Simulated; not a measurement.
# Screening candidate structures of La2Nb3

All numbers below come from DFT PBE, scalar-relativistic, plane waves, PAW. The screen uses 420 eV, coarse Γ-centred meshes (up to 0.6 Å⁻¹ on the start cell), Gaussian smearing of 0.2 eV, tolerances of 0.08 eV/Å and 0.8 GPa and 16 steps at most, with the symmetry of each start kept. No spin polarisation. Energies are free energies per atom, good to about 0.1 eV/atom between metallic cells, end volumes are rough, and groups of ends are read at 0.1 Å.

The candidates are structure types from databases with the species swapped and random cells on Wyckoff sites, with guessed sizes.

| # | made from | sites | V start (Å³/atom) |
| --- | --- | --- | --- |
| 1 | Bi2O3 cell (Pn-3m) | La 4c; Nb 6d | 20.9 |
| 2 | random sites (P-3m1) | La 3e, 1a; Nb 6i | 26.6 |
| 3 | random sites (P6/mmm) | La 2e; Nb 2c, 1b | 26.5 |
| 4 | random sites (I4/mmm) | La 4c; Nb 2b, 4e | 21.1 |
| 5 | random sites (P-3m1) | La 2d; Nb 3f | 21.8 |
| 6 | random sites (P6/mmm) | La 2c; Nb 2d, 1a | 24.8 |
| 7 | random sites (Pm-3m) | La 1a, 1b; Nb 3d | 22.2 |
| 8 | random sites (P4/mmm) | La 2h; Nb 1b, 2f | 25.8 |
| 9 | random sites (P6/mmm) | La 1a, 1b; Nb 3f | 25.7 |
| 10 | random sites (P6/mmm) | La 2c, 2e; Nb 6m | 24.1 |
| 11 | random sites (Im-3m) | La 8c; Nb 12d | 22.3 |
| 12 | Lu2S3 cell (R-3c) | La 12c; Nb 18e | 22.3 |
| 13 | random sites (P-4m2) | La 2g; Nb 2g, 1a | 21.2 |
| 14 | Co3Ge2 cell (P-6m2) | La 1a, 1d; Nb 2i, 1b | 20.2 |
| 15 | random sites (I4/mmm) | La 4c; Nb 4d, 2b | 27.1 |
| 16 | random sites (P4/mmm) | La 2h; Nb 2f, 1a | 26.3 |
| 17 | random sites (P4/mmm) | La 2f; Nb 2e, 1c | 25.9 |
| 18 | random sites (I4/mmm) | La 4e; Nb 2a, 4d | 24.7 |
| 19 | Zr3Cd2 cell (Pmmm) | La 1h, 1d; Nb 1c, 1b, 1a | 29.5 |
| 20 | random sites (Cmmm) | La 4e; Nb 2c, 4g | 26.3 |
| 21 | Eu2O3 cell (P-3m1) | La 2d; Nb 1a, 2d | 18.1 |
| 22 | random sites (P4/mmm) | La 1d, 1c; Nb 2f, 1b | 25.0 |
| 23 | random sites (Pm-3m) | La 1b, 1a; Nb 3c | 24.3 |

Question: Rank the ends, and say which starts fall together.

Answer: The lowest end, though stopped early, has space group P-3m1 (No. 164) and 25.8 Å³/atom; only candidate 2 reaches it. The lowest start before relaxing, candidate 8, ends 0.27 eV/atom higher, so unrelaxed energies would have misled.

```tsv
#	E start (eV/atom)	E end (eV/atom)	end group	V end (Å³/atom)	finished	same end as
2	2.04	0.00	P-3m1	25.8	stopped early	-
14	0.69	0.11	P-6m2	26.8	yes	-
20	2.35	0.14	Cmmm	25.6	yes	-
8	0.67	0.27	P4/mmm	27.0	yes	-
10	1.77	0.27	P6/mmm	29.9	yes	-
13	1.57	0.28	P-4m2	28.0	yes	-
12	1.59	0.36	R-3c	27.3	yes	-
4	0.94	0.46	I4/mmm	26.9	yes	-
11	1.21	0.53	Im-3m	31.1	yes	-
16	1.40	0.55	P4/mmm	38.0	yes	-
5	1.72	0.73	P6/mmm	30.0	yes	-
21	1.59	0.74	P-3m1	24.7	yes	-
3	2.24	0.80	P6/mmm	31.0	yes	-
9	1.15	0.81	P6/mmm	32.1	yes	-
18	1.19	0.87	I4/mmm	25.1	yes	-
23	0.89	0.87	Pm-3m	25.6	yes	-
7	1.04	0.87	Pm-3m	25.9	yes	23
6	1.13	1.02	P6/mmm	26.1	yes	-
19	2.16	1.09	Pmmm	32.8	yes	-
1	1.59	1.18	Pn-3m	27.4	yes	-
22	1.30	1.26	P4/mmm	26.6	yes	-
15	1.35	1.33	I4/mmm	28.8	yes	-
17	1.47	1.41	P4/mmm	27.1	yes	-
```

Energies count from the lowest end; groups are read at 0.1 Å. Cells stopped early, at the step cap or the time limit, are upper bounds. Ends are matched loosely, so a merged end can be a slightly distorted copy, and ends listed apart can be strained forms of one structure.

A magnetic state wasn't ruled out in cells without spin, among them Cmmm, P4/mmm, P6/mmm. The runs shown took about 20 CPU minutes on Arm Neoverse V1, a shared host. Some structure types and database cells were kept out of the candidates from the start, so a known form may be missing.
